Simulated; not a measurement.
Task: Monolayer Au (flat triangular-type, P6/mmm in the vacuum cell, 1 atoms) is relaxed with the unnamed program at the PBE level (PAW). What in-plane lattice constant results?

Result: a = 2.741 Å.

Electronic character: metallic. Work function: 5.50 eV. Gap with spin–orbit coupling: none.

The layer was typed in or built on a layer type; whether it exists free-standing was not checked. It is flat by the symmetry kept. The PBE relaxation kept the symmetry of its start; its stability against distortions is not shown here. Spin–orbit coupling is left out wherever it is not named.

Potentials: the earlier of the program's two PAW sets.
